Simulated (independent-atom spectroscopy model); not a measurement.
Simulated: refractive index n = 1 − δ + i β from Henke atomic scattering factors, independent atoms; the tables cover 30 eV to 30 keV.

The intended calculation: RbAs₂Rh₂, density 6.475 g/cm³, photon energy 4510.8 eV.

Q: The run returned δ = 5.704e-02 and β = 8.739e-03. What was wrong with the input?

A: The density was typed in kg/m³, 1000 times too large, and δ and β scale with it. The sound input gives δ = 5.704e-05 and β = 8.739e-06. The typed input was:

```yaml
formula: RbAs2Rh2
density: 6475   # g/cm3
photon_energy: 4510.8   # eV
```
